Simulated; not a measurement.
Profile along the As–Al line in AlAs (zinc blende)

AlAs (zinc blende)

```cif
data_AlAs
_chemical_formula_sum 'As1 Al1'
_space_group_name_H-M_alt 'P 1'
_space_group_IT_number 1
_cell_length_a 4.01390
_cell_length_b 4.01390
_cell_length_c 4.01390
_cell_angle_alpha 60.000
_cell_angle_beta 60.000
_cell_angle_gamma 60.000
loop_
_space_group_symop_operation_xyz
  'x, y, z'
loop_
_atom_site_label
_atom_site_type_symbol
_atom_site_fract_x
_atom_site_fract_y
_atom_site_fract_z
_atom_site_occupancy
As1 As 0.75000 0.75000 0.75000 1
Al1 Al 0.00000 0.00000 0.00000 1
```

Fields along a shortest As–Al line of a {110} plane (2.46 Å), from As to Al, interpolated on the slice's grid (step about 0.2 Å). The numbers are results of r2SCAN (plane waves to 500 eV, PAW, scalar-relativistic), not measurements. k mesh 10×10×10. Near the nuclei the fields are pseudised (PAW); where an atom keeps semicore shells as valence, they peak there. AlAs was relaxed with its symmetry unable to fall. The PAW data are the program's earlier set.

```
distance from As (Å)  valence electron density (e/Å³)  electron localisation function  density of the highest valence band (e/Å³)  density of the lowest conduction band (e/Å³)
--------------------  -------------------------------  ------------------------------  ------------------------------------------  --------------------------------------------
0.00                                            46.09                               x                                       0.001                                         0.039
0.25                                            27.26                               x                                       0.022                                         0.051
0.49                                             5.87                               x                                       0.093                                         0.069
0.74                                             1.08                            0.66                                       0.164                                         0.057
0.98                                             0.67                            0.82                                       0.168                                         0.034
1.23                                             0.48                            0.91                                       0.136                                         0.029
1.48                                             0.37                            0.93                                       0.105                                         0.041
1.72                                             0.25                            0.80                                       0.065                                         0.045
1.97                                             0.11                               x                                       0.019                                         0.031
2.21                                             0.05                               x                                       0.001                                         0.018
2.46                                             0.05                               x                                       0.000                                         0.015
```

x: too close to a nucleus for the ELF to mean much. Band densities are of whole bands, smooth part only.

Density on the As–Al line (2.46 Å) at its midpoint: 0.48 e/Å³. ELF at that point: 0.9. ELF maximum in the middle third of the As–Al line: 0.93, 1.4 Å from As.
